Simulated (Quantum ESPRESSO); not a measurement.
# Electric field gradients in K$_{2}$LiAlF$_{6}$

```
AlK2LiF6
1.0
    0.00000     3.92100     3.92100
    3.92100     0.00000     3.92100
    3.92100     3.92100     0.00000
K Li Al F
2 1 1 6
Cartesian
  1.96050   1.96050   1.96050
  5.88150   5.88150   5.88150
  3.92100   3.92100   3.92100
  0.00000   0.00000   0.00000
  1.83523   3.92100   3.92100
  3.92100   1.83523   3.92100
  6.00677   3.92100   3.92100
  3.92100   6.00677   3.92100
  3.92100   3.92100   1.83523
  3.92100   3.92100   6.00677
```
The cell was made here from an entry of the Crystallography Open Database (unchecked): atoms relaxed with PBE in the measured cell (PBE without dispersion, pw.x of a modified build of Quantum ESPRESSO, symmetry kept).  Stability against distortions was not tested.

Principal values are ordered |Vxx| ≤ |Vyy| ≤ |Vzz|, η = (Vxx − Vyy)/Vzz, and C_Q = eQVzz/h is given by its size. Cores are frozen. Against all-electron runs on small test molecules, this scheme's |Vzz| missed by −6 to +4 % (−29 % in KF) on F.

Quadrupole moments taken as inputs (sizes, barn, from the tables of PySCF and pymatgen): ³⁹K 0.0585, ⁷Li 0.0401, ²⁷Al 0.1466.

Question: What do the calculations give at each independent site (field gradients by PBE PAW (JTH datasets; density from pw.x of Quantum ESPRESSO, gradients reconstructed from it by a script), 22.5 Ha, k-mesh 5×5×5 through Γ)?

Answer: 
| site | site symmetry | Vzz (10²¹ V/m²) | η_Q | ∣C_Q∣ (MHz) |
|---|---|---|---|---|
| K (atoms 1, 2) | -43m | 0 | – | 0 (³⁹K) |
| Li (atom 3) | m-3m | 0 | – | 0 (⁷Li) |
| Al (atom 4) | m-3m | 0 | – | 0 (²⁷Al) |
| F (atoms 5, 6, 7, 8, 9, 10) | 4mm | 7.27 | 0.00 | – |
